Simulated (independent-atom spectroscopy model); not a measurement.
## X-ray reflectivity of In₂O₃ / SrTiO₃

Calculated: specular X-ray reflectivity by Parratt recursion with Névot-Croce roughness and Henke factors; no beam divergence or background; θ is the grazing angle of incidence, not 2θ. Photon energy 8047.8 eV; layers from the top.

```
 layer  density (g/cm³)  thickness (nm)  roughness of its top (nm)
 In₂O₃             6.22            48.2                       0.38
SrTiO₃             5.12       substrate                       0.27
```

(θ (°), log₁₀ R): (0.070, -0.02), (0.090, -0.02), (0.110, -0.02), (0.130, -0.03), (0.150, -0.04), (0.170, -0.04), (0.190, -0.05), (0.210, -0.06), (0.230, -0.07), (0.250, -0.08), (0.270, -0.09), (0.290, -0.12), (0.310, -0.15), (0.330, -0.24), (0.350, -0.50), (0.370, -0.72), (0.390, -0.98), (0.410, -1.06), (0.430, -1.29), (0.450, -1.40), (0.470, -1.43), (0.490, -1.63), (0.510, -1.75), (0.530, -1.73), (0.550, -1.84), (0.570, -2.03), (0.590, -2.03), (0.610, -2.02), (0.630, -2.18), (0.650, -2.33), (0.670, -2.29), (0.690, -2.28), (0.710, -2.44), (0.730, -2.58), (0.750, -2.53), (0.770, -2.51), (0.790, -2.65), (0.810, -2.81), (0.830, -2.76), (0.850, -2.71), (0.870, -2.83), (0.890, -3.00), (0.910, -2.98), (0.930, -2.91), (0.950, -2.98), (0.970, -3.16), (0.990, -3.20), (1.010, -3.10), (1.030, -3.12), (1.050, -3.28)

The reflectivity stays below one half from 0.35° on. Away from its ends the grid shows 6 minima deeper than 0.02 in log₁₀ R, and log₁₀ R is -3.3 at 1.05°.
